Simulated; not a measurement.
# All-electron runs on Os

Structure: Os in a generated model structure, space group P-1, 2 atoms, 37.43 Å³ an atom.

```xyz
2
Lattice="4.0118 -0.0098 0.0126 -2.0144 3.4545 -0.1338 0.0172 -0.2005 5.4171" Properties=species:S:1:pos:R:3 pbc="T T T"
Os    1.2471    2.3214    0.0964
Os    1.0785    4.7358   -0.0712
```

Calculated by all-electron LAPW (development build of 0.2): PBE, scalar-relativistic, point nuclei, basis target 0.25 meV an atom. Sampling: 2×2×1 (shift 0.5, 0.5, 0.0) k-points, Fermi–Dirac smearing of 0.15 eV. No spin polarisation. With so few k-points the values aren't converged over the zone. Atoms are numbered as listed.

What forces and stress does this run give?


| atom | Fx (eV/Å) | Fy (eV/Å) | Fz (eV/Å) |
| --- | --- | --- | --- |
| Os1 | -3.538 | 2.322 | 2.133 |
| Os2 | 3.538 | -2.322 | -2.133 |

Stress tensor (GPa, compression positive), pressure 5.04 GPa:
```
12.60 -3.33 -0.44
-3.33  6.50  0.39
-0.44  0.39 -3.98
```

Switch to Dirac core shells (Os 2p 3d 3p), geometry and mesh held. What moves?

The pressure goes from 5.04 to 5.07 GPa (+0.033), and the forces change by 0.003 eV/Å (r.m.s. over the atoms).

Timing: of two timed runs behind this (PBE single point; inputs of 2 atoms), the shorter took 12 s of wall time and the longer 14 s, on one thread (processor not recorded). Launch command: `dft run in.yaml --backend cpu --pin off --plain --threads 1 --events-out e.ndjson --runs-dir o`. The hosts were shared, so the times are rough.
